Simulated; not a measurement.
The relaxed structure here is a generated cell of Ni: the first start was made by placing the elements on the sites of a structure type, and the end was not matched to a known phase here, so it may be hypothetical. Known forms of Ni include space group No. 225.

A relaxed structure of Ni. These are PBEsol (plane waves to 420 eV, PAW, scalar-relativistic) values and carry that method's errors.

```xyz
2
Lattice="0.0000 2.5036 2.5036 2.5036 0.0000 2.5036 2.5036 2.5036 0.0000" Properties=species:S:1:pos:R:3 pbc="T T T"
Ni     3.7554     3.7554     3.7554
Ni     2.5036     2.5036     2.5036
```

### Question
Determine the symmetry and give the standard cell with its independent sites.

### Answer
Space group Fd-3m, origin choice 1 (No. 227); a = 5.007 Å, b = 5.007 Å, c = 5.007 Å, α = 90.00°, β = 90.00°, γ = 90.00°

```
atom  site  symmetry       x       y       z
----  ----  --------  ------  ------  ------
Ni      8a      -43m  0.0000  0.0000  0.0000
```

This is the diamond type.

### Question
Give the shortest distances between elements (the closest pairs, up to four, under 3.6 Å).

### Answer
Ni–Ni 2.17 Å.

The volume per atom is 15.69 Å³. The band gap comes out as zero (metallic), the density of states at the Fermi level is about 1.6 states/eV/atom (0.05 eV Fermi–Dirac broadening, 16×16×16 k-mesh) and the magnetic moment is net 0.79 μB/atom, ferromagnetic.

Spin state reached: ferromagnetic (net 0.79 μB/atom), from parallel starting moments; other spin orders were not run from this start.

The run could not lose the symmetry of its start, so the end can be a saddle point.

All atoms sit on sites fixed by symmetry, so only the cell could relax.
